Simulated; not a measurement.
# LuB$_{2}$Ru$_{3}$: reading a single point

```yaml
crystal:
  lattice:
    - [5.41141, 0.00000, 3.00070]
    - [-2.70571, 4.68642, 0.00000]
    - [5.41141, 0.00000, -3.00070]
  atoms:
    - { symbol: Ru, position: [0.00000, 0.00000, 0.50000] }
    - { symbol: Ru, position: [0.50000, 0.00000, 0.00000] }
    - { symbol: Ru, position: [0.00000, 0.50000, 0.50000] }
    - { symbol: Ru, position: [0.50000, 0.50000, 0.00000] }
    - { symbol: Ru, position: [0.25000, 0.50000, 0.75000] }
    - { symbol: Ru, position: [0.75000, 0.50000, 0.25000] }
    - { symbol: Lu, position: [0.00000, 0.00000, 0.00000] }
    - { symbol: Lu, position: [0.50000, 0.00000, 0.50000] }
    - { symbol: B, position: [0.16665, 0.66670, 0.16665] }
    - { symbol: B, position: [0.66665, 0.66670, 0.66665] }
    - { symbol: B, position: [0.33330, 0.33330, 0.33330] }
    - { symbol: B, position: [0.83330, 0.33330, 0.83330] }
```

The numbers come from plane-wave PAW DFT: PBE, no spin polarisation, 420 eV, 6×6×6 Γ-centred k points, fermi-dirac occupations (width 0.0115 eV). Nothing was relaxed.

Is the cell too large or too small?

The pressure is 6.8 GPa (compression positive), so with the atoms held at these fractions the cell would first expand. The principal stresses 5.1, 7.5, 7.8 GPa differ, so its shape would change too.

Are the atoms at rest?

Nearly at rest: the largest force is 0.014 eV/Å.

Describe some of the short contacts.

Ru–B at 2.17 Å: least valence density 0.59 e/Å³ and ELF 0.48 there. Lu–Lu at 3.00 Å: least valence density 0.13 e/Å³ and ELF 0.05 there. Lu–Ru at 3.09 Å: least valence density 0.19 e/Å³ and ELF 0.18 there. Both are smooth PAW fields, read partly inside the augmentation spheres.

What happens at the Fermi level?

It is a metal, with about 7.8 states/eV a cell as the mean within 0.25 eV of the Fermi level, mostly Ru d (84 %).

What is the formation energy?

-0.45 eV an atom against the elements' usual phases (free molecules for gases, crystals otherwise, with no correction for O₂ or N₂), so it is bound against them; other compounds may still compete. Relaxing would lower it.

Origin: a database entry at a rescaled volume. Caveats: many states at the Fermi level without spin polarisation, so a magnetic state may lie lower.

Time and hardware: the run behind this (12 atoms in its input) took 3.6 min of wall time on one thread (processor not recorded). The program was a development build.
